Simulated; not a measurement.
Cu₃Au (Cu3Au type)

```
CELL_PARAMETERS angstrom
      3.73477     0.00000     0.00000
      0.00000     3.73477     0.00000
      0.00000     0.00000     3.73477
ATOMIC_POSITIONS crystal
  Cu 0.00000 0.50000 0.50000
  Cu 0.50000 0.50000 0.00000
  Cu 0.50000 0.00000 0.50000
  Au 0.00000 0.00000 0.00000
```

In each cell atom 1 (Cu, nearest neighbour Cu at 2.641 Å; its periodic images, 3.7 Å or more away, move with it) moves by s·(-0.707, -0.707, 0.000) (towards the nearest neighbour), the rest being held.

Method: r2SCAN (plane waves to 500 eV, PAW, scalar-relativistic). k mesh 10×10×10 (Γ-centred), Fermi-Dirac smearing 0.05 eV. E stands for the smeared free energy. With partly filled bands, energies and forces of such displacements shift with the k mesh and the smearing. On this mesh the relaxed cell isn't quite at rest: it carries a pressure of -0.2 GPa (compression positive) at the zero of the scan. Cu3Au is run without spin polarisation. Cu3Au was relaxed with its symmetry unable to fall. Spin-orbit coupling is left out, though Au is heavy. The zero of ΔE is the undisplaced structure. The last digit holds for this mesh only.

```json
[
 {"s (Å)": "-0.260", "ΔE (meV/cell)": "191.5"},
 {"s (Å)": "-0.208", "ΔE (meV/cell)": "120.7"},
 {"s (Å)": "-0.156", "ΔE (meV/cell)": "67.1"},
 {"s (Å)": "-0.104", "ΔE (meV/cell)": "29.6"},
 {"s (Å)": "-0.052", "ΔE (meV/cell)": "7.4"},
 {"s (Å)": "0.000", "ΔE (meV/cell)": "0.0"},
 {"s (Å)": "0.052", "ΔE (meV/cell)": "7.4"},
 {"s (Å)": "0.104", "ΔE (meV/cell)": "29.6"},
 {"s (Å)": "0.156", "ΔE (meV/cell)": "67.1"},
 {"s (Å)": "0.208", "ΔE (meV/cell)": "120.7"},
 {"s (Å)": "0.260", "ΔE (meV/cell)": "191.5"}
]
```

Q: What force constant k = d²E/ds² at s = 0 does the table give?

A: 5.4 eV/Å². It is the second difference of the nearest points, corrected with the next pair.

Q: With k = 5.44 eV/Å² from the forces, is the well harmonic out to s = 0.260 Å?

A: ½ks² = 184 meV/cell against the computed 192 meV/cell, so the well is close to harmonic there.

(For displaced atoms, the force is minus the slope of the energy, and its curvature is a force constant, which sets phonon frequencies.)
